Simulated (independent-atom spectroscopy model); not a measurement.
Microprobe k-ratios of RbVF₃

Material: RbVF₃, density 4.391 g/cm³ (from a cell in the Crystallography Open Database). k-ratios are calculated against notional pure-element standards by Monte Carlo with 8000 tracks; absorption is included, secondary fluorescence is not, and H to Be give no line. Absorption of lines under 1 keV comes from tables that are poor there, so their k-ratios are uncertain by tens of per cent; lines near an edge of the matrix are ill-defined too.

Input settings:

```yaml
task: "epma"
elements: ["Rb", "V", "F"]
counts: [1, 1, 3]
density: 4.391   # g/cm^3
beam_energy: 15.0   # keV
take_off_angle: 40   # deg
```

Beam 15 keV at normal incidence, take-off angle 40°.

| line | mass share (%) | k-ratio | k / mass fraction | escaping fraction | mean depth (nm) |
| --- | --- | --- | --- | --- | --- |
| Rb Lα | 44.2 | 0.366 | 0.83 | 0.72 | 410 |
| V Kα | 26.3 | 0.250 | 0.95 | 0.95 | 340 |
| F Kα | 29.5 | 0.0982 | 0.33 | 0.22 | 450 |

Run: 0.66 s of CPU time on 1 thread of Intel(R) Xeon(R) Processor @ 2.60GHz (shared host), peak memory 0.87 GiB. The time includes the standards where they had not yet been cached.
